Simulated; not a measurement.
A plane-wave DFT run (scalar-relativistic PAW potentials unless the input names others): input and command.

```yaml
crystal:
  lattice:
    - [2.61579531, 0.0, 0.0]
    - [-1.30789765, 2.26534519, 0.0]
    - [0.0, 0.0, 3.90006244]
  atoms:
    - { symbol: Mn, position: [0.6666666667, 0.3333333333, 0.7284271186], spin: 2.98 }
    - { symbol: Mn, position: [0.6666666667, 0.3333333333, 0.2715728814], spin: 2.98 }
    - { symbol: Sb, position: [0.0, 0.0, 0.0] }
    - { symbol: As, position: [0.3333333333, 0.6666666667, 0.5] }
basis:
  ecutwfc: 420
kpoints:
  mp_grid: { grid: [12, 12, 8] }
hamiltonian:
  xc: pbesol
scf:
  occupations: { method: gaussian, width: 0.1 }
  max_iter: 75
output:
  forces: true
  eigenvalues: true
  stress: true
magnetization:
  spin_polarized: true
```

```bash
dft run input.yaml --threads 1 --pin off --max-ram 2560MiB --backend cpu --events-out ev --progress --plain --runs-dir out
```

Abridged log:
```
Basis set: ecut = 420 eV, 439 PW (Γ), exchange–correlation on 36×36×54 points (8 copies of the dense FFT grid, shifted against one another)
Bands: 40, of which v1, the nominal top of the filled ones, is band 30 counted from 1 (29 counted from 0)
Symmetry: 12 space group operations
k-points: 95 of 1152 (time reversal used)
SCF iter   1: F=—  HF=-18808.272470 eV  |F-HF|=—  |Δ(HF+E_count)|=         —  Δρ=2.94e-1 (↑2.94e-1 ↓2.26e-1) dr2=2.20e0  dr2_m=1.37e1  M=0.887 μB ∫|m|=0.981 μB  β_m=0.30  ethr=3.10e-3  ⟨swp⟩=9.0  Hψ=39322  notcnv=0  defer=49
Mixer restart at iter 1: flushing history
SCF iter   2: F=—  HF=-18834.462617 eV  |F-HF|=—  |Δ(HF+E_count)|=    2.62e1  Δρ=2.25e-1 (↑1.44e-1 ↓2.25e-1) dr2=2.75e0  dr2_m=6.85e0  M=0.848 μB ∫|m|=0.923 μB  β_m=0.59  ethr=3.10e-3  ⟨swp⟩=3.4  Hψ=15279  notcnv=0  defer=678
SCF iter   3: F=—  HF=-18878.868335 eV  |F-HF|=—  |Δ(HF+E_count)|=    4.44e1  Δρ=1.54e-1 (↑1.54e-1 ↓6.29e-2) dr2=2.01e0  dr2_m=2.27e0  M=0.234 μB ∫|m|=0.281 μB  β_m=0.65  ethr=3.10e-3  ⟨swp⟩=7.7  Hψ=20742  notcnv=0  defer=699
SCF iter   4: F=—  HF=-18891.921155 eV  |F-HF|=—  |Δ(HF+E_count)|=    1.31e1  Δρ=3.56e-2 (↑2.34e-2 ↓3.56e-2) dr2=1.44e0  dr2_m=4.67e-2  M=0.045 μB ∫|m|=0.065 μB  β_m=0.58  ethr=3.10e-3  ⟨swp⟩=5.9  Hψ=16163  notcnv=0  defer=714
SCF iter   5: F=—  HF=-18891.929272 eV  |F-HF|=—  |Δ(HF+E_count)|=   8.12e-3  Δρ=1.56e-2 (↑1.36e-2 ↓1.56e-2) dr2=2.16e-1  dr2_m=1.60e-3  M=0.010 μB ∫|m|=0.023 μB  β_m=0.59  ethr=2.41e-3  ⟨swp⟩=6.4  Hψ=14814  notcnv=0  defer=736
SCF iter   6: F=—  HF=-18891.871614 eV  |F-HF|=—  |Δ(HF+E_count)|=   5.77e-2  Δρ=6.71e-3 (↑6.71e-3 ↓5.97e-3) dr2=2.48e-2  dr2_m=1.94e-4  M= 0.000 μB ∫|m|=0.004 μB  β_m=0.61  ethr=3.60e-4  ⟨swp⟩=3.4  Hψ=12243  notcnv=0  defer=702
SCF iter   7: F=—  HF=-18891.863328 eV  |F-HF|=—  |Δ(HF+E_count)|=   8.29e-3  Δρ=1.48e-3 (↑1.48e-3 ↓7.18e-4) dr2=5.78e-4  dr2_m=7.81e-5  M=-0.001 μB ∫|m|=0.001 μB  β_m=0.63  ethr=4.13e-5  ⟨swp⟩=2.6  Hψ=12293  notcnv=0  defer=698
SCF iter   8: F=—  HF=-18891.863293 eV  |F-HF|=—  |Δ(HF+E_count)|=   3.52e-5  Δρ=1.57e-4 (↑1.44e-4 ↓1.57e-4) dr2=4.59e-6  dr2_m=2.14e-6  M=0.000 μB ∫|m|=0.001 μB  β_m=0.74  ethr=9.63e-7  ⟨swp⟩=3.8  Hψ=15457  notcnv=0  defer=700
SCF iter   9: F=—  HF=-18891.863323 eV  |F-HF|=—  |Δ(HF+E_count)|=   3.04e-5  Δρ=1.18e-4 (↑2.89e-5 ↓1.18e-4) dr2=3.26e-6  dr2_m=5.54e-7  M=0.000 μB ∫|m|=0.000 μB  β_m=0.75  ethr=7.65e-9  ⟨swp⟩=5.7  Hψ=19066  notcnv=0  defer=699
SCF iter  10: F=—  HF=-18891.863329 eV  |F-HF|=—  |Δ(HF+E_count)|=   5.74e-6  Δρ=3.26e-5 (↑7.27e-6 ↓3.26e-5) dr2=2.58e-7  dr2_m=3.97e-8  M=0.000 μB ∫|m|=0.000 μB  β_m=0.80  ethr=5.43e-9  ⟨swp⟩=2.7  Hψ=11858  notcnv=0  defer=699
SCF iter  11: F=—  HF=-18891.863329 eV  |F-HF|=—  |Δ(HF+E_count)|=   4.29e-7  Δρ=4.43e-6 (↑4.43e-6 ↓2.62e-6) dr2=2.61e-9  dr2_m=1.82e-9  M=0.000 μB ∫|m|=0.000 μB  β_m=0.74  ethr=4.30e-10  ⟨swp⟩=3.9  Hψ=14857  notcnv=0  defer=699
SCF iter  12: F=—  HF=-18891.863329 eV  |F-HF|=—  |Δ(HF+E_count)|=   1.54e-8  Δρ=1.07e-6 (↑1.07e-6 ↓5.74e-7) dr2=1.54e-10  dr2_m=1.06e-10  M=0.000 μB ∫|m|=0.000 μB  β_m=0.79  ethr=4.34e-12  ⟨swp⟩=7.4  Hψ=20069  notcnv=1  defer=699
SCF iter  13: F=-18891.863329 eV  HF=-18891.863329 eV  |F-HF|=9.82e-11  |Δ(HF+E_count)|=  1.60e-10  Δρ=4.28e-7 (↑4.28e-7 ↓3.85e-7) dr2=1.19e-10  dr2_m=1.47e-12  M=0.000 μB ∫|m|=0.000 μB  ethr=1.00e-12  ⟨swp⟩=16.4  Hψ=49987  notcnv=0
SCF 1 converged in 13 iterations: F = -18891.863329 eV  dr2 = 1.19e-10
WARN: the starting moments were not kept: the SCF closed with an absolute magnetisation of 9.5e-7 μB, where they sum to 5.96 μB in size (2 sites). That is at most 0.1 of that sum. Measured as dr2_m measures the in/out step, that magnetisation stands 6.7e-13 eV from none, at or under the dr2_threshold of 1.0e-7 eV: it is no larger than a step whose dr2_m would equal this threshold. The system may hold no moment; this SCF shows only that its start led to no more than that. To try another start: raise the starting moments (crystal.atoms[].spin, magnetization.per_species, magnetization.initial_mag ...
SCF converged after 13 iterations
Magnetization: 0.0000 μB (30.0000 up, 30.0000 down)
Absolute magnetization: 0.0000 μB (∫|ρ↑−ρ↓|, with the PAW one-centre terms)
Spin contamination: 0.0000 ħ² per cell (⟨S²⟩ above its minimum at these occupations)
Per-site moments (μB) at R_I (Å): [(3.45145975e-7, 0.72328346), (3.45145975e-7, 0.72328346), (1.50783569e-8, 0.76090276), (-6.25748368e-9, 0.72328346)]
Free energy (F): -18891.863329 eV
Harris-Foulkes:  -18891.863329 eV  (|F-HF|=9.82e-11)
Internal energy: -18891.854017 eV  (E = F + TS)
E sigma→0 (E₀):  -18891.858673 eV
Entropy (-TS):   -0.009312 eV (-2.328 meV/atom)
Fermi energy:    46.984477 eV
--- Forces (eV/Å), atoms counted from 1 ---
  atom   1  Mn     0.00000000     0.00000000     7.63274649
  atom   2  Mn     0.00000000     0.00000000    -7.63274649
  atom   3  Sb     0.00000000     0.00000000     0.00000000
  atom   4  As     0.00000000     0.00000000     0.00000000
--- Stress (GPa, compression-positive) ---
     1218.599188       0.000000       0.000000
        0.000000    1218.599188       0.000000
        0.000000       0.000000    1443.341527
  P = ⅓ Tr σ = 1293.5133 GPa (12935.133 kbar)
```

Question: The run was meant for a cell not far from equilibrium. What is wrong with this input?

Answer: The fault is a lattice far too small (lattice vectors times 0.700). Setting it back cures it. The run converged all the same, with an energy at zero smearing 16.8 eV/atom above the reference's, pressure 1293.51 GPa, largest force 7.633 eV/Å, no gap on the mesh, so convergence alone doesn't show that an input is right. A reference run of the cell with lattice vectors 3.7369 0.0000 0.0000; -1.8684 3.2362 0.0000; 0.0000 0.0000 5.5715 Å and the atoms in their places converged, and the end of its own relaxation has pressure -0.02 GPa, largest force 0.004 eV/Å, no gap on the mesh.

It took 39 s on 1 thread of Arm Neoverse V2, with other jobs on the host, peak memory 0.42 GiB.